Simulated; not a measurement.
Ti$_{2}$C:
```
Ti2C
1.0
    1.51351     0.87382     4.72182
   -1.51351     0.87382     4.72182
    0.00000    -1.74765     4.72182
Ti C
2 1
Direct
  0.24625   0.24625   0.24625
  0.75375   0.75375   0.75375
  0.50000   0.50000   0.50000
```

Relaxed with LDA. Special points in fractions of this cell's reciprocal vectors: Γ (0.000, 0.000, 0.000); T (0.500, 0.500, 0.500); H2 (0.811, 0.189, 0.500); H0 (0.500, -0.189, 0.189); L (0.500, 0.000, 0.000); S0 (0.345, -0.345, 0.000); S2 (0.655, 0.000, 0.345); F (0.500, 0.000, 0.500).

**Question.** List the band energies nearest the Fermi level at these points for the unnamed program at the LDA level (PAW).

**Answer.** In eV from the Fermi level; about four levels below and three above (degenerate sets whole), none deeper than 8.9 eV; points with the same levels are listed once.

```
k                     below           above
--  -----------------------  --------------
Γ   -4.99 -2.62 -2.62 -1.86  0.49 0.49 1.03
T   -5.75 -2.45 -2.45 -0.82  0.07 0.89 0.89
H2  -3.91 -2.85 -1.00 -0.58  0.53 1.34 2.52
L   -3.09 -2.47 -1.34 -0.99  0.18 1.90 2.81
S0  -3.92 -2.84 -1.04 -0.53  0.54 1.23 2.54
F   -2.90 -2.67 -1.79 -0.85  0.99 2.64 3.06
```

Space group R-3m. The workflow started from a Materials Project entry (that database holds measured and hypothetical structures alike); the Crystallography Open Database copy checked does not list it. Whether it is the stable phase at ambient conditions was not checked. The cell was relaxed with LDA under the symmetry of its start; of distortions, only those at the zone centre were tested. The run is not spin-polarised.

Potentials: the later of the program's two PAW sets.
